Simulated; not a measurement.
Relaxed candidate structures of GePd₂:

A. Fd-3m, origin choice 1 (No. 227), cF48, AFLOW prototype AB2_cF48_227_c_e (as in Ti2C); a = b = c = 9.2367 Å, α = β = γ = 90.00°; Ge 16d (0.625, 0.625, 0.625); Pd 32e (0.359, 0.359, 0.359)

B. P6₃mc (No. 186), hP6; a = 4.097 Å, b = 4.097 Å, c = 6.550 Å, α = 90.00°, β = 90.00°, γ = 120.00°; Ge 2b (0.333, 0.667, 0.265); Pd 2a (0.000, 0.000, 0.405); Pd 2b (0.667, 0.333, 0.150)

C. P-62m (No. 189), hP9, AFLOW prototype A2B_hP9_189_fg_bc (C22, as in Fe2P); a = b = 6.677 Å, c = 3.507 Å, α = β = 90.00°, γ = 120.00°; Pd 3f (0.000, 0.267, 0.000); Pd 3g (0.393, 0.393, 0.500); Ge 1b (0.000, 0.000, 0.500); Ge 2c (0.333, 0.667, 0.000)

D. I4/mcm (No. 140), tI12; a = 5.796 Å, b = 5.796 Å, c = 5.487 Å, α = 90.00°, β = 90.00°, γ = 90.00°; Pd 8h (0.331, 0.169, 0.000); Ge 4a (0.000, 0.000, 0.250)

Question: Put the candidates in order of energy per atom, lowest first, for r2SCAN (plane waves to 500 eV, PAW, scalar-relativistic).

Answer: C (reference, the lowest among the structures calculated here), B (+0.09 eV/atom), D (+0.16 eV/atom), A (+0.35 eV/atom)

Each run could gain symmetry but not lose that of its start, so entries can be saddle points. All of these are generated cells (placed on structure types, drawn at random, substituted or restacked) that were not matched to a known phase here. The real structure of this composition may not be among these, and whether this composition forms is not checked here. Static energies at zero pressure. No spin polarisation in the result.
